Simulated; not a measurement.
A starting guess for BeS:

```yaml
crystal:
  lattice:
    - [3.30608, 0.00000, 0.00000]
    - [-1.65304, 2.86315, 0.00000]
    - [0.00000, 0.00000, 4.60786]
  atoms:
    - { symbol: Be, position: [0.00000, 0.00000, 0.00000] }
    - { symbol: Be, position: [0.00000, 0.00000, 0.50000] }
    - { symbol: S, position: [0.33333, 0.66667, 0.25000] }
    - { symbol: S, position: [0.66667, 0.33333, 0.75000] }
```

Q: What pressure does plane-wave PAW PBE find here?

A: 17.8 GPa.

Q: Cell and atoms are relaxed under the start's symmetry. What changes?

A: The volume grows by 13.5 % and the energy changes by -154 meV/atom; space group P6_3/mmc. Structure at the end of this first relaxation, on a coarse k-mesh:
```yaml
crystal:
  lattice:
    - [3.30085, 0.00000, 0.00000]
    - [-1.65043, 2.85862, 0.00000]
    - [0.00000, 0.00000, 5.24658]
  atoms:
    - { symbol: Be, position: [0.00000, 0.00000, 0.00000] }
    - { symbol: Be, position: [0.00000, 0.00000, 0.50000] }
    - { symbol: S, position: [0.33333, 0.66667, 0.25000] }
    - { symbol: S, position: [0.66667, 0.33333, 0.75000] }
```

A made-up cell: these elements were put on the sites of a structure type; neither database checked (COD, Materials Project) lists it. COD files the formula under space group No. 216, so this cell is another polymorph or a model. Its standing as an ambient phase is unchecked. The PBE relaxation kept the symmetry of its start; whether a distortion lowers the energy is not shown.

Potentials: the later of the program's two PAW sets.
